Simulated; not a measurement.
Al2O3 in space group Pbcn (No. 60; Al on 8d, O on 8d, O on 4c) under volume change, plane-wave PAW PBEsol, shape and atoms relaxed at each volume.

```
V (Å³/atom)  E − E(relaxed) (meV/atom)  P (GPa)  gap on the k-mesh (eV)
-----------  -------------------------  -------  ----------------------
7.618                             60.1    27.63                    6.61
7.869                             25.3    16.99                    6.22
8.120                              6.0     7.85                    5.85
8.371                              0.0    -0.01                    5.50
8.623                              5.4    -6.75                    5.16
8.874                             20.6   -12.53                    4.85
9.125                             44.2   -17.46                    4.56
```

Task: What does a third-order Birch–Murnaghan fit give for V₀, B₀ and B′?

Result: V₀ = 8.37 Å³/atom, B₀ = 242 GPa, B′ = 4.1.

Task: How does the gap respond to pressure near equilibrium?

Result: dE_g/d ln V ≈ -11.3 eV, so dE_g/dP = −(dE_g/d ln V)/B₀ ≈ 47 meV/GPa (for the gap sampled on this mesh).

The first step of the workflow began from a Materials Project structure, measured or hypothetical; the Crystallography Open Database copy checked does not list it. It is not the phase usual at ambient conditions (space group No. 167). Symmetry was held in the PBEsol relaxation; its stability against distortions is not shown here.

Potentials: the later of the program's two PAW sets.
